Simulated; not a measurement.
In PBE (plane waves, PAW), Ti in the hexagonal phase (P6/mmm; Ti on 1a, Ti on 2d) relaxes to a = 4.580 Å, c = 2.831 Å.

Electronic character: metallic (no gap).

This is a known high-pressure phase of the composition, computed here at zero pressure and temperature. The PBE relaxation kept the symmetry of its start; its stability against distortions is not shown here. The run is not spin-polarised. Axis ratios of metals converge slowly with the k-mesh, so a and c are less sure than the volume.

Potentials: the earlier of the program's two PAW sets.
